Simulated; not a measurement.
Phonons of a relaxed structure of Ru by density-functional perturbation theory (low response-accuracy setting, no LO–TO term) at Γ and zone-boundary points with q components 0 or ½ of the primitive reciprocal vectors. All values below come from PBEsol (plane waves to 420 eV, PAW, scalar-relativistic). Γ-centred k-mesh 16×16×6, Fermi–Dirac smearing 0.05 eV. The values are rounded to 5 cm⁻¹; in metals and narrow-gap cells they move by 10 % and more with mesh and smearing.

```xyz
4
Lattice="2.6783 0.0000 0.0000 -1.3392 2.3195 0.0000 0.0000 0.0000 8.6086" Properties=species:S:1:pos:R:3 pbc="T T T"
Ru     0.0000     0.0000     0.0000
Ru     0.0000     0.0000     4.3043
Ru     0.0000     1.5463     2.1521
Ru     1.3392     0.7732     6.4564
```

Space group P6₃/mmc (No. 194), AFLOW prototype A_hP4_194_ac (A3', as in La).

Task: Are there soft modes? Where, and how strong?

Result: No instability shows at these points (nothing beyond 15i cm⁻¹, the threshold used here). Other wavevectors were not sampled, so this does not prove stability.

Task: Give the phonon wavenumbers.

Result: 
```
q                                 wavenumbers (cm⁻¹; i marks imaginary)
-----------  ----------------------------------------------------------
Γ                   0 (×3), 110 (×2), 145 (×2), 160 (×2), 200, 225, 235
M (½, 0, 0)   85, 120 (×2), 130, 155, 160, 175, 180, 195, 215, 220, 245
A (0, 0, ½)                       70 (×4), 130 (×2), 155 (×4), 220 (×2)
L (½, 0, ½)  130 (×2), 135 (×2), 150 (×2), 190 (×2), 200 (×2), 230 (×2)
```

No spin polarisation in the result.

The cell whose phonons are given is a generated cell of Ru: the first start was made by placing the elements on the sites of a structure type, and the end was not matched to a known phase here, so it may be hypothetical. A known form of Ru has the same space group but another cell.
